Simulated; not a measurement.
# CsCl-type PaS

Method: PBE with spin–orbit coupling; two-component spinors; PAW, 420 eV, 10×10×10 k-mesh, Gaussian smearing of 0.05 eV; PAW files: the program's generated set soft_2.

```
Pa S
1.0
     3.40178    0.00000    0.00000
     0.00000    3.40178    0.00000
     0.00000    0.00000    3.40178
Pa S
1 1
Cartesian
  0.0000 0.0000 0.0000
  1.7009 1.7009 1.7009
```

This is a trial structure: such lanthanide and actinide compounds mostly take the rock-salt structure.

Magnetic state: non-magnetic, site spin moments none.

Which orbitals carry the states at the Fermi level, and how many states are there?

Within 0.1 eV of it: Pa 5f 76 %, Pa 6d 18 % (shares among the projected shells). The density of states at the Fermi level is about 4.4 states/eV per cell, averaged over 0.3 eV.

Density of states (tetrahedra, averaged over 0.3 eV; states/eV per cell of 2 atoms; energy in eV from the Fermi level; projections on Löwdin-orthogonalised atomic orbitals, summed over sites):

| E | total | Pa 5f j=7/2 | Pa 5f j=5/2 | S 3p | Pa 6d | Pa 7s |
| --- | --- | --- | --- | --- | --- | --- |
| -6.70 | 0.8 | 0.0 | 0.0 | 0.4 | 0.3 | 0.0 |
| -6.40 | 1.2 | 0.0 | 0.0 | 0.7 | 0.4 | 0.1 |
| -6.10 | 2.3 | 0.0 | 0.0 | 1.3 | 0.6 | 0.2 |
| -5.80 | 2.1 | 0.1 | 0.0 | 1.3 | 0.5 | 0.1 |
| -5.50 | 1.4 | 0.0 | 0.0 | 0.8 | 0.3 | 0.1 |
| -5.20 | 1.2 | 0.0 | 0.0 | 0.7 | 0.2 | 0.0 |
| -4.90 | 1.3 | 0.1 | 0.0 | 0.8 | 0.3 | 0.0 |
| -4.60 | 1.9 | 0.1 | 0.1 | 1.3 | 0.3 | 0.0 |
| -4.30 | 1.6 | 0.1 | 0.0 | 1.1 | 0.3 | 0.0 |
| -4.00 | 1.9 | 0.1 | 0.1 | 1.4 | 0.3 | 0.0 |
| -3.70 | 3.2 | 0.2 | 0.2 | 2.4 | 0.4 | 0.0 |
| -3.40 | 0.4 | 0.0 | 0.0 | 0.3 | 0.1 | 0.0 |
| -3.10 | 0.1 | 0.0 | 0.0 | 0.1 | 0.0 | 0.0 |
| -2.80 | 0.0 | 0.0 | 0.0 | 0.0 | 0.0 | 0.0 |
| -2.50 | 0.1 | 0.0 | 0.0 | 0.0 | 0.1 | 0.0 |
| -2.20 | 0.2 | 0.0 | 0.0 | 0.0 | 0.2 | 0.0 |
| -1.90 | 0.3 | 0.0 | 0.0 | 0.0 | 0.2 | 0.0 |
| -1.60 | 0.5 | 0.0 | 0.0 | 0.0 | 0.4 | 0.0 |
| -1.30 | 0.8 | 0.1 | 0.1 | 0.0 | 0.6 | 0.0 |
| -1.00 | 1.1 | 0.1 | 0.1 | 0.0 | 0.8 | 0.0 |
| -0.70 | 1.9 | 0.2 | 0.3 | 0.1 | 1.2 | 0.1 |
| -0.40 | 2.0 | 0.3 | 0.6 | 0.0 | 0.8 | 0.1 |
| -0.10 | 3.6 | 0.8 | 1.8 | 0.1 | 0.7 | 0.1 |
| 0.20 | 6.5 | 1.3 | 4.3 | 0.1 | 0.6 | 0.1 |
| 0.50 | 6.6 | 1.6 | 4.4 | 0.1 | 0.3 | 0.0 |
| 0.80 | 6.5 | 2.8 | 2.8 | 0.2 | 0.5 | 0.0 |
| 1.10 | 5.8 | 3.5 | 1.4 | 0.1 | 0.6 | 0.0 |
| 1.40 | 4.8 | 3.4 | 0.6 | 0.2 | 0.4 | 0.0 |
| 1.70 | 6.6 | 4.9 | 0.8 | 0.2 | 0.4 | 0.0 |
| 2.00 | 4.9 | 3.1 | 0.8 | 0.2 | 0.6 | 0.0 |
| 2.30 | 2.2 | 0.8 | 0.2 | 0.1 | 0.8 | 0.0 |
| 2.60 | 2.3 | 0.7 | 0.1 | 0.1 | 1.0 | 0.1 |

The calculation's cell holds 19 valence electrons, an odd number. Without magnetic order each Kramers pair of bands takes two, so one stays part-filled and the crystal must be a metal. (Only strong correlation, outside this picture, could make a Mott insulator of it.)

Of the 1.72 f electrons on Pa, 1.02 have j = 5/2 and 0.70 have j = 7/2, a share of 59 % in j = 5/2. Without spin–orbit coupling the share would be 6/14 = 43 %, in the jj limit 100 %, so the shell stands 29 % of the way to jj coupling.

The starting moments died out; a magnetic state reached from other starts isn't excluded.

Cost: the run behind this (2 atoms in its input, 3 SCF iterations) took 29 s of wall time on 4 threads (processor not recorded). The program was a development build.
